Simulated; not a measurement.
Ge:
```yaml
crystal:
  lattice:
    - [0.00000, 7.62264, 7.62264]
    - [7.62264, 0.00000, 7.62264]
    - [7.62264, 7.62264, 0.00000]
  atoms:
    - { symbol: Ge, position: [0.00000, 0.00000, 0.00000] }
    - { symbol: Ge, position: [0.25000, 0.25000, 0.25000] }
    - { symbol: Ge, position: [0.97408, 0.34197, 0.34197] }
    - { symbol: Ge, position: [0.90803, 0.90803, 0.27592] }
    - { symbol: Ge, position: [0.34197, 0.97408, 0.34197] }
    - { symbol: Ge, position: [0.90803, 0.90803, 0.90803] }
    - { symbol: Ge, position: [0.34197, 0.34197, 0.34197] }
    - { symbol: Ge, position: [0.90803, 0.27592, 0.90803] }
    - { symbol: Ge, position: [0.34197, 0.34197, 0.97408] }
    - { symbol: Ge, position: [0.27592, 0.90803, 0.90803] }
    - { symbol: Ge, position: [0.88959, 0.49538, 0.49538] }
    - { symbol: Ge, position: [0.13035, 0.75462, 0.36041] }
    - { symbol: Ge, position: [0.49538, 0.88959, 0.11965] }
    - { symbol: Ge, position: [0.75462, 0.13035, 0.75462] }
    - { symbol: Ge, position: [0.11965, 0.49538, 0.49538] }
    - { symbol: Ge, position: [0.75462, 0.36041, 0.75462] }
    - { symbol: Ge, position: [0.49538, 0.11965, 0.88959] }
    - { symbol: Ge, position: [0.36041, 0.75462, 0.13035] }
    - { symbol: Ge, position: [0.49538, 0.88959, 0.49538] }
    - { symbol: Ge, position: [0.36041, 0.13035, 0.75462] }
    - { symbol: Ge, position: [0.11965, 0.49538, 0.88959] }
    - { symbol: Ge, position: [0.75462, 0.75462, 0.13035] }
    - { symbol: Ge, position: [0.49538, 0.11965, 0.49538] }
    - { symbol: Ge, position: [0.75462, 0.75462, 0.36041] }
    - { symbol: Ge, position: [0.88959, 0.49538, 0.11965] }
    - { symbol: Ge, position: [0.13035, 0.36041, 0.75462] }
    - { symbol: Ge, position: [0.49538, 0.49538, 0.88959] }
    - { symbol: Ge, position: [0.75462, 0.36041, 0.13035] }
    - { symbol: Ge, position: [0.88959, 0.11965, 0.49538] }
    - { symbol: Ge, position: [0.13035, 0.75462, 0.75462] }
    - { symbol: Ge, position: [0.49538, 0.49538, 0.11965] }
    - { symbol: Ge, position: [0.36041, 0.75462, 0.75462] }
    - { symbol: Ge, position: [0.11965, 0.88959, 0.49538] }
    - { symbol: Ge, position: [0.75462, 0.13035, 0.36041] }
```

Relaxed with PBEsol. Special points in fractions of this cell's reciprocal vectors: Γ (0.000, 0.000, 0.000); X (0.500, 0.000, 0.500); U (0.625, 0.250, 0.625); K (0.375, 0.375, 0.750); L (0.500, 0.500, 0.500); W (0.500, 0.250, 0.750).

### Question
List the band energies nearest the valence-band maximum at these points for the unnamed program at the PBEsol level (PAW).

### Answer
In eV from the valence-band maximum; about four levels below and three above (degenerate sets whole), none deeper than 8.9 eV; points with the same levels are listed once.

```csv
k,below,above
Γ,-0.15 -0.15 -0.12 -0.12 -0.12,1.16 1.46 1.46 1.46
X,-0.34 -0.34 -0.33 -0.33,1.85 1.85 1.97 1.97
U,-0.37 -0.24 -0.23 -0.15,1.60 1.68 2.11
L,-0.31 -0.31 -0.18 -0.18 0.00,0.73 1.74 2.23
W,-0.43 -0.43 -0.18 -0.18,1.86 1.86 1.91 1.91
```

Space group Fd-3m. The first step of the workflow began from a Materials Project structure, measured or hypothetical. Its sites differ from those of the usual phase in this space group: another stacking or structure type. Symmetry was held in the PBEsol relaxation; whether a distortion lowers the energy is not shown. Scalar-relativistic: spin–orbit coupling is off unless named, which matters more the heavier the elements.

Potentials: the earlier of the program's two PAW sets. The files were generated under PBE; for other functionals the program regenerates the frozen cores, and for LDA and PBEsol the local potential too.
